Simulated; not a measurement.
## Si₂Mo under strain: 97Mo nuclear quadrupole resonance

Cell: a COD entry, relaxed with PBE at fixed cell and then changed (z stretched by 2 %, ions relaxed).

```yaml
crystal:
  lattice:
    - [-1.60000, 1.60000, 4.00911]
    - [1.60000, -1.60000, 4.00911]
    - [1.60000, 1.60000, -4.00911]
  atoms:
    - { symbol: Si, position: [0.33538, 0.33538, 0.00000] }
    - { symbol: Si, position: [0.66462, 0.66462, 0.00000] }
    - { symbol: Mo, position: [0.00000, 0.00000, 0.00000] }
```

Sites (sets of like atoms) are named by element and the number of their first atom in this list.

Computed with an electronic-structure code: DFT, PBE, plane waves and PAW, scalar-relativistic, 420 eV cutoff, Γ-centred 20×20×20 k-points, Fermi–Dirac smearing 0.05 eV.

97Mo: I = 5/2, Q = 255.0 mb (year-2017 value). Static lattice, zero field.

(1) The simulated lines lie at 3.11, 6.21 MHz. What are |C_Q|, η and |V_zz| at Mo?

Results:

(1) For I = 5/2 and η = 0 the lines are 3|C_Q|/20 and twice that; η pulls their ratio below 2. Here |C_Q| = 20.7 MHz, η = 0.00 and |V_zz| = 3.36 × 10²¹ V/m². The calculation gives V_zz negative; the lines don't show the sign. The site has 10 Si at 2.62–2.69 Å.

An axis of threefold or higher order runs through Mo, so V_zz lies along it and η is zero.

With no gap above 0.1 eV, as in a metal, the gradients can converge slowly in k. Without spin–orbit coupling (the program notes it for Mo) the gradients can shift by some per cent, and by up to a factor of two, as the program warns.

The relaxation (2 steps) took 49 s of wall time (50 s of CPU time) and 0.69 GiB at its peak, on 1 thread of Arm Neoverse V1 (aarch64; 8 cores open to the job, memory cap 3.0 GiB, no GPU), a shared host with a load of 0.5 a core.
